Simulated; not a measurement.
BiPt:
```cif
data_Bi2Pt2
_chemical_formula_sum 'Bi2 Pt2'
_space_group_name_H-M_alt 'P63/mmc'
_space_group_IT_number 194
_space_group_name_Hall '-P 6c 2c'
_cell_length_a 4.42876
_cell_length_b 4.42876
_cell_length_c 5.56883
_cell_angle_alpha 90.000
_cell_angle_beta 90.000
_cell_angle_gamma 120.000
loop_
_atom_site_label
_atom_site_type_symbol
_atom_site_symmetry_multiplicity
_atom_site_Wyckoff_symbol
_atom_site_fract_x
_atom_site_fract_y
_atom_site_fract_z
_atom_site_occupancy
Bi1 Bi 2 c 0.33333 0.66667 0.25000 1
Pt1 Pt 2 a 0.00000 0.00000 0.00000 1
```

Relaxed with plane-wave PAW PBE. Indices refer to the conventional cell of P6_3/mmc, a = b = 4.429 Å, c = 5.569 Å, α = β = 90.00°, γ = 120.00°.

Problem. Simulate the powder diffraction pattern (Ag Kα, λ = 0.560885 Å; lines above 1 %) up to 2θ = 30°.

Solution. Simulated powder pattern, Ag Kα, λ = 0.560885 Å (kinematic, ideal powder, no thermal factors, no anomalous dispersion; the 30 strongest lines at most, above 1 %, up to 2θ = 30°):

| 2θ (°) | d (Å) | I/Imax (%) | hkl |
|---|---|---|---|
| 8.39 | 3.835 | 17 | (1 0 -1 0) |
| 10.19 | 3.159 | 83 | (1 0 -1 1) |
| 14.30 | 2.253 | 100 | (1 0 -1 2) |
| 14.55 | 2.214 | 87 | (1 1 -2 0) |
| 16.82 | 1.918 | 3.1 | (2 0 -2 0) |
| 17.79 | 1.813 | 20 | (2 0 -2 1) |
| 19.32 | 1.671 | 16 | (1 0 -1 3) |
| 20.46 | 1.579 | 38 | (2 0 -2 2) |
| 22.31 | 1.450 | 2.7 | (2 1 -3 0) |
| 23.06 | 1.403 | 20 | (2 1 -3 1) |
| 23.24 | 1.392 | 8.0 | (0004) |
| 24.28 | 1.334 | 8.5 | (2 0 -2 3) |
| 24.75 | 1.309 | 2.0 | (1 0 -1 4) |
| 25.20 | 1.286 | 42 | (2 1 -3 2) |
| 25.34 | 1.278 | 19 | (3 0 -3 0) |
| 27.53 | 1.179 | 29 | (1 1 -2 4) |
| 28.42 | 1.143 | 10 | (2 1 -3 3) |
| 28.83 | 1.127 | 1.3 | (2 0 -2 4) |
| 29.34 | 1.107 | 12 | (2 2 -4 0) |

The workflow started from a Materials Project entry (that database holds measured and hypothetical structures alike); the Crystallography Open Database files this formula in space group No. 194, but the cells were not matched. Whether it is the stable phase at ambient conditions was not checked. Symmetry was held in the PBE relaxation; whether a distortion lowers the energy is not shown. The run is not spin-polarised. Axis ratios of metals converge slowly with the k-mesh, so a and c are less sure than the volume. Spin–orbit coupling is left out wherever it is not named.

Potentials: the later of the program's two PAW sets.
